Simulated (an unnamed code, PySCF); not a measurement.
What different calculations give for H3IZr (SMILES [ZrH3][I])

| quantity | value | level | conditions |
|---|---|---|---|
| dipole moment | 0.11 D | PBE/def2-TZVPD, PySCF | [1] |
| dipole moment | 0.29 D | r2SCAN/def2-TZVPD, PySCF | [1] |
| highest occupied level | -7.18 eV | PBE/def2-TZVPD, PySCF | [1] |
| highest occupied level | -7.47 eV | r2SCAN/def2-TZVPD, PySCF | [1] |
| mean static polarisability | 90.6 bohr³ | PBE/def2-TZVPD, PySCF | [1] |
| mean static polarisability | 87.6 bohr³ | r2SCAN/def2-TZVPD, PySCF | [1] |
| orbital gap | 3.56 eV | PBE/def2-TZVPD, PySCF | [1] |
| orbital gap | 4.04 eV | r2SCAN/def2-TZVPD, PySCF | [1] |
| atomisation energy | 303.2 kcal/mol | CCSD(T)/CBS(def2-TZVPP,def2-QZVPP) + [CCSDT(Q) - CCSD(T)]/def2-TZVPP, the unnamed code | [2] |

[1] gas phase, geometry B3LYP-D3(BJ)/def2-TZVP. [2] electronic, to ground-state atoms. No spin-orbit coupling.

Each value carries the errors of the level beside it; levels differ from row to row.

The unnamed code is a quantum-chemistry and plane-wave program.
